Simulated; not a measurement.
Total density of states per atom from the unnamed program at the r²SCAN level (PAW), in 0.25 eV bins, energy from the valence-band maximum:

(E (eV), states/eV/atom): (-7.87, 0.36); (-7.62, 0.23); (-7.37, 0.17); (-7.12, 0.13); (-6.87, 0.10); (-6.62, 0.08); (-6.37, 0.06); (-6.12, 0.05); (-5.87, 0.03); (-5.62, 0.02); (-5.37, 0.12); (-5.12, 0.37); (-4.87, 0.45); (-4.62, 0.40); (-4.37, 0.46); (-4.12, 0.52); (-3.87, 0.62); (-3.62, 0.79); (-3.37, 0.78); (-3.12, 0.78); (-2.87, 0.79); (-2.62, 0.80); (-2.37, 0.83); (-2.12, 0.84); (-1.87, 0.60); (-1.62, 0.45); (-1.37, 0.54); (-1.12, 0.64); (-0.87, 0.57); (-0.62, 0.37); (-0.37, 0.25); (-0.12, 0.04); (0.13, 0.00); (0.38, 0.00); (0.63, 0.00); (0.88, 0.11); (1.13, 0.52); (1.38, 0.94); (1.63, 0.87); (1.88, 0.73); (2.13, 0.70); (2.38, 0.75); (2.63, 0.96); (2.88, 0.81); (3.13, 0.54); (3.38, 0.58); (3.63, 0.63); (3.88, 0.62); (4.13, 0.70); (4.38, 0.56); (4.63, 0.44); (4.88, 0.35); (5.13, 0.37); (5.38, 0.70)

Task: Which of these materials gives this?
A. RuO2, rutile
B. Te2Pt, P-3m1 (Te on 2d, Pt on 1a)
C. GeTe, R3m (Ge on 3a, Te on 3a)
D. ZrS, P4/nmm (Zr on 2c, S on 2c)

Result: C, GeTe, R3m (Ge on 3a, Te on 3a). Top 1 eV of the valence band: Te 5p 58 %, Ge 4p 20 %, Ge 4s 17 %. Bottom 1 eV of the conduction band: Ge 4p 67 %, Te 5p 18 %, Te 5s 7 %. Projections are on Löwdin-orthogonalised atomic valence shells; empty p or d shells of many metals are not among them.

Symmetry was held in the r²SCAN relaxation. A crystal of weakly bound layers computed without a dispersion correction: the cell and the soft elastic constants depend strongly on that. Scalar-relativistic: spin–orbit coupling is off unless named, which matters more the heavier the elements.

Potentials: the earlier of the program's two PAW sets.
